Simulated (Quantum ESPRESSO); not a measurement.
# Electric field gradients in LiBH4

```yaml
crystal:
  lattice:
    - [0.00000, 2.85532, 2.85532]
    - [2.85532, 0.00000, 2.85532]
    - [2.85532, 2.85532, 0.00000]
  atoms:
    - { symbol: Li, position: [0.00000, 0.00000, 0.00000] }
    - { symbol: B, position: [0.50000, 0.50000, 0.50000] }
    - { symbol: H, position: [0.37679, 0.37679, 0.37679] }
    - { symbol: H, position: [0.86963, 0.37679, 0.37679] }
    - { symbol: H, position: [0.37679, 0.37679, 0.86963] }
    - { symbol: H, position: [0.37679, 0.86963, 0.37679] }
```
Geometry: a computed entry of the Materials Project; it was not checked against measured cells. It is LiBH4 in F-43m; whether this form has been observed was not checked. Stability against distortions was not tested.

Convention: |Vzz| is the largest principal value, η_Q = (Vxx − Vyy)/Vzz, |C_Q| = |eQVzz/h|. Cores are frozen. Against all-electron runs on small test molecules, this scheme's |Vzz| missed by −3 to +1 % on H. Static lattice: thermal averaging is not included.

Quadrupole moments taken as inputs (sizes, barn, from the tables of PySCF and pymatgen): ⁷Li 0.0401, ¹¹B 0.0406, ²H 0.00286.

Problem. What do the calculations give at each independent site (field gradients by PBE PAW (JTH datasets; density from pw.x of a modified build of Quantum ESPRESSO, gradients reconstructed from it by a script), 30 Ha, k-mesh 7×7×7 through Γ)?

Solution. 
| site | site symmetry | Vzz (a.u.) | η_Q | ∣C_Q∣ (MHz) |
|---|---|---|---|---|
| Li (atom 1) | -43m | 0 | – | 0 (⁷Li) |
| B (atom 2) | -43m | 0 | – | 0 (¹¹B) |
| H (atoms 3, 4, 5, 6) | 3m | 0.182 | 0.00 | 0.12 (²H) |
